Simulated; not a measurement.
CsBr (CsCl type, Pm-3m) at seven volumes, plane-wave PAW PBE, scaled uniformly. One row is withheld.

| V (Å³/atom) | P (GPa) | gap on the k-mesh (eV) |
|---|---|---|
| 38.482 | 1.47 | 4.61 |
| 39.750 | 0.89 | 4.49 |
| 41.019 | ? | ? |
| 42.287 | 0.00 | 4.25 |
| 43.556 | -0.33 | 4.15 |
| 44.825 | -0.61 | 4.05 |
| 46.093 | -0.85 | 3.96 |

Task: Fit the shown pressures and predict the withheld one.

Result: P = (3/2)B₀(x^(7/2) − x^(5/2))[1 + (3/4)(B′ − 4)(x − 1)] with x = (V₀/V)^(2/3). Least squares on the six rows gives V₀ = 42.300 Å³/atom, B₀ = 12.2 GPa, B′ = 5.03. At V = 41.019, x = 1.0207 and P = 0.41 GPa. The run itself gave 0.41 GPa.

Task: Do the same for the gap.

Result: A parabola in y = ln(V/V₀) gives E_g = 4.25 + (-3.6)y + (2)y² eV; at y = -0.0308 that is 4.37 eV. The run gave 4.37 eV.

Symmetry was held in the PBE relaxation. Scalar-relativistic: spin–orbit coupling is off unless named, which matters more the heavier the elements.

Potentials: the later of the program's two PAW sets.
